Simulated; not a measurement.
A relaxation of cell and atoms of MgHg4Te5 placed in the structure of KNa4Cl5 (space group No. 12) with a plane-wave code, at the level PBEsol. The starting cell was estimated from covalent radii.

```yaml
crystal:
  lattice:
    - [7.77201584, -2.3333023, 0.0]
    - [7.77201584, 2.3333023, 0.0]
    - [-5.68822453, 0.0, 10.05090436]
  atoms:
    - { symbol: Mg, position: [0.0, 0.0, 0.0] }
    - { symbol: Hg, position: [0.59710409, 0.59710409, 0.40207177] }
    - { symbol: Hg, position: [0.2002875, 0.2002875, 0.79185868] }
    - { symbol: Hg, position: [0.7997125, 0.7997125, 0.20814132] }
    - { symbol: Hg, position: [0.40289591, 0.40289591, 0.59792823] }
    - { symbol: Te, position: [0.20651235, 0.20651235, 0.31437992] }
    - { symbol: Te, position: [0.79348765, 0.79348765, 0.68562008] }
    - { symbol: Te, position: [0.39052632, 0.39052632, 0.11264359] }
    - { symbol: Te, position: [0.0, 0.0, 0.5] }
    - { symbol: Te, position: [0.60947368, 0.60947368, 0.88735641] }
kpoints:
  mp_grid: { grid: [6, 6, 2] }
hamiltonian:
  xc: pbesol
scf:
  occupations: { method: fermi_dirac, width: 0.03 }
relax:
  f_tol: 0.01
  cell: {}
  max_steps: 120
```

The trajectory has 7 recorded frames, each with fractional positions and then forces in eV/Å along x, y and z. The last, and any step after a large change of cell, is solved on a basis re-selected at its cell; pressure is positive in compression.

Step 1: energy 0.0 meV/atom from step 1, largest force component 0.411 eV/Å, pressure -7.55 GPa; a = 8.115 Å, b = 8.115 Å, c = 11.549 Å, α = 118.15°, β = 118.15°, γ = 33.42°
```
Mg 0.0000 0.0000 0.0000     0.000   0.000   0.000
Hg 0.5971 0.5971 0.4021    -0.055   0.000  -0.042
Hg 0.2003 0.2003 0.7919    -0.008   0.000  -0.083
Hg 0.7997 0.7997 0.2081     0.008   0.000   0.083
Hg 0.4029 0.4029 0.5979     0.055   0.000   0.042
Te 0.2065 0.2065 0.3144    -0.119   0.000  -0.328
Te 0.7935 0.7935 0.6856     0.119   0.000   0.328
Te 0.3905 0.3905 0.1126     0.411   0.000  -0.106
Te 0.0000 0.0000 0.5000     0.000   0.000   0.000
Te 0.6095 0.6095 0.8874    -0.411   0.000   0.106
```

Step 2: energy -224.4 meV/atom from step 1, largest force component 0.507 eV/Å, pressure -5.47 GPa; a = 7.721 Å, b = 7.721 Å, c = 10.988 Å, α = 118.10°, β = 118.10°, γ = 33.39°
```
Mg 0.0000 0.0000 0.0000     0.000   0.000   0.000
Hg 0.5968 0.5968 0.4019     0.006   0.000  -0.140
Hg 0.1998 0.1998 0.7913     0.095   0.000   0.018
Hg 0.8002 0.8002 0.2087    -0.095   0.000  -0.018
Hg 0.4032 0.4032 0.5981    -0.006   0.000   0.140
Te 0.2035 0.2035 0.3097    -0.215   0.000  -0.376
Te 0.7965 0.7965 0.6903     0.215   0.000   0.376
Te 0.3936 0.3936 0.1107     0.507   0.000  -0.263
Te 0.0000 0.0000 0.5000     0.000   0.000   0.000
Te 0.6064 0.6064 0.8893    -0.507   0.000   0.263
```

Step 3: energy -337.2 meV/atom from step 1, largest force component 0.298 eV/Å, pressure +0.27 GPa; a = 7.343 Å, b = 7.343 Å, c = 10.427 Å, α = 118.09°, β = 118.09°, γ = 33.36°
```
Mg 0.0000 0.0000 0.0000     0.000   0.000   0.000
Hg 0.5962 0.5962 0.3975     0.067   0.000   0.030
Hg 0.2023 0.2023 0.7944    -0.020   0.000   0.169
Hg 0.7977 0.7977 0.2056     0.020   0.000  -0.169
Hg 0.4038 0.4038 0.6025    -0.067   0.000  -0.030
Te 0.1950 0.1950 0.2986    -0.064   0.000  -0.074
Te 0.8050 0.8050 0.7014     0.064   0.000   0.074
Te 0.3999 0.3999 0.1010     0.114   0.000  -0.298
Te 0.0000 0.0000 0.5000     0.000   0.000   0.000
Te 0.6001 0.6001 0.8990    -0.114   0.000   0.298
```

Step 4: energy -340.0 meV/atom from step 1, largest force component 0.190 eV/Å, pressure -0.05 GPa; a = 7.329 Å, b = 7.329 Å, c = 10.398 Å, α = 117.90°, β = 117.90°, γ = 33.69°
```
Mg 0.0000 0.0000 0.0000     0.000   0.000   0.000
Hg 0.5978 0.5978 0.3958     0.067   0.000   0.051
Hg 0.1993 0.1993 0.7990     0.006   0.000   0.060
Hg 0.8007 0.8007 0.2010    -0.006   0.000  -0.060
Hg 0.4022 0.4022 0.6042    -0.067   0.000  -0.051
Te 0.1949 0.1949 0.2926    -0.059   0.000   0.146
Te 0.8051 0.8051 0.7074     0.059   0.000  -0.146
Te 0.4023 0.4023 0.0925    -0.190   0.000  -0.038
Te 0.0000 0.0000 0.5000     0.000   0.000   0.000
Te 0.5977 0.5977 0.9075     0.190   0.000   0.038
```

Step 5: energy -341.7 meV/atom from step 1, largest force component 0.043 eV/Å, pressure +0.05 GPa; a = 7.350 Å, b = 7.350 Å, c = 10.384 Å, α = 118.02°, β = 118.02°, γ = 33.51°
```
Mg 0.0000 0.0000 0.0000     0.000   0.000   0.000
Hg 0.5979 0.5979 0.3966     0.033   0.000   0.010
Hg 0.2008 0.2008 0.7989    -0.011   0.000   0.012
Hg 0.7992 0.7992 0.2011     0.011   0.000  -0.012
Hg 0.4021 0.4021 0.6034    -0.033   0.000  -0.010
Te 0.1945 0.1945 0.2960    -0.043   0.000   0.016
Te 0.8055 0.8055 0.7040     0.043   0.000  -0.016
Te 0.3992 0.3992 0.0917    -0.006   0.000  -0.018
Te 0.0000 0.0000 0.5000     0.000   0.000   0.000
Te 0.6008 0.6008 0.9083     0.006   0.000   0.018
```

Step 6: energy -341.8 meV/atom from step 1, largest force component 0.009 eV/Å, pressure +0.01 GPa; a = 7.363 Å, b = 7.363 Å, c = 10.379 Å, α = 118.09°, β = 118.09°, γ = 33.45°
```
Mg 0.0000 0.0000 0.0000     0.000   0.000   0.000
Hg 0.5984 0.5984 0.3971     0.007   0.000   0.004
Hg 0.2009 0.2009 0.7991    -0.009   0.000   0.003
Hg 0.7991 0.7991 0.2009     0.009   0.000  -0.003
Hg 0.4016 0.4016 0.6029    -0.007   0.000  -0.004
Te 0.1938 0.1938 0.2965    -0.007   0.000  -0.006
Te 0.8062 0.8062 0.7035     0.007   0.000   0.006
Te 0.3988 0.3988 0.0912     0.000   0.000  -0.008
Te 0.0000 0.0000 0.5000     0.000   0.000   0.000
Te 0.6012 0.6012 0.9088     0.000   0.000   0.008
```

Step 7: energy -340.8 meV/atom from step 1, largest force component 0.009 eV/Å, pressure -0.01 GPa; a = 7.363 Å, b = 7.363 Å, c = 10.379 Å, α = 118.09°, β = 118.09°, γ = 33.45°
```
Mg 0.0000 0.0000 0.0000     0.000   0.000   0.000
Hg 0.5984 0.5984 0.3971     0.007   0.000   0.004
Hg 0.2009 0.2009 0.7991    -0.009   0.000   0.003
Hg 0.7991 0.7991 0.2009     0.009   0.000  -0.003
Hg 0.4016 0.4016 0.6029    -0.007   0.000  -0.004
Te 0.1938 0.1938 0.2965    -0.007   0.000  -0.006
Te 0.8062 0.8062 0.7035     0.007   0.000   0.006
Te 0.3988 0.3988 0.0912     0.000   0.000  -0.008
Te 0.0000 0.0000 0.5000     0.000   0.000   0.000
Te 0.6012 0.6012 0.9088     0.000   0.000   0.008
```

The walk took 6 steps and changed the volume by -25.9 %. The last SCF, on a fresh basis, lies 341 meV an atom below the first. Final cell: it is monoclinic, C2/m (No. 12); conventional cell a = 14.104 Å, b = 4.237 Å, c = 10.379 Å, β = 119.4°, 27.01 Å³ an atom. Around Mg lie 6 Te at 2.94–2.96 Å; around Hg lie 6 Te at 2.96–3.09 Å; around Hg lie 6 Te at 2.94–3.06 Å; around Te lie 1 Mg at 2.94 Å and 5 Hg at 2.96–3.09 Å; around Te lie 4 Hg at 2.94–3.06 Å and 2 Mg at 2.96 Å; around Te lie 6 Hg at 3.00 Å.

Run as `dft run input.yaml --threads 4 --pin off --max-ram 4608MiB --backend cpu --events-out ev --progress --plain --runs-dir out`. Wall time 2.7 min on 4 threads of Intel(R) Xeon(R) Processor @ 2.50GHz (Skylake/Cascade Lake) (shared host), load about 0.9 per core; peak host memory 1.5 GiB.

Spin-unpolarised throughout. Whether this structure exists isn't addressed.

Where bands overlap the cell is a metal at that level, and these k meshes limit energies, forces and stress. Overlaps of a few tenths of an eV in semilocal functionals can be an artefact that a hybrid or GW lifts.
